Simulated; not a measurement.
ZrSiO4 (I4_1/amd), relaxed with PBEsol (plane waves, PAW): a = 6.616 Å, b = 6.616 Å, c = 5.977 Å, α = 90.00°, β = 90.00°, γ = 90.00°.

* **gap (eV)**: 4.70
* **ΔH_f (eV/atom)**: -3.18
* **B₀ by P(V) fit (GPa)**: 214
* **K_Hill (GPa)**: 220
* **G_Hill (GPa)**: 102
* **ε∞**: 4.19
* **ε0**: 12.7
* **highest Γ mode, no LO–TO term (cm⁻¹)**: 994
* **electron conductivity mass (mₑ)**: 2.9
* **Θ_D (K)**: 701

The same phase is relaxed and computed with r²SCAN in the same code. What are the cell and these values now?

a = b = 6.624 Å, c = 5.989 Å, α = β = γ = 90.00°.

gap (eV): 5.23
ΔH_f (eV/atom): -3.40
B₀ by P(V) fit (GPa): 220
K_Hill (GPa): 226
G_Hill (GPa): 106
ε∞: 3.88
ε0: 12.4
highest Γ mode, no LO–TO term (cm⁻¹): 1011
electron conductivity mass (mₑ): 3.2
Θ_D (K): 718

All cells were relaxed under the symmetry of their starts (and spin orders); stability against distortions was not tested throughout. Rows with no word on spin ran without spin polarisation. Scalar-relativistic: spin–orbit coupling is off unless named, which matters more the heavier the elements.

Potentials: the later of the program's two PAW sets.

The program is a plane-wave DFT code.

Formation energies count from the lowest solids of the elements computed at the same level, not from gases.
